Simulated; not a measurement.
With plane-wave PAW r²SCAN+D4, Ca in the bcc (W type) structure (Im-3m) relaxes to a = 4.408 Å.

Electronic character: metallic (no gap).

This is a known high-temperature phase of the composition, computed here at zero pressure and temperature. The cell was relaxed with r²SCAN+D4 under the symmetry of its start; its stability against distortions is not shown here. The pairwise dispersion correction was not fitted to metals.

Potentials: the later of the program's two PAW sets.
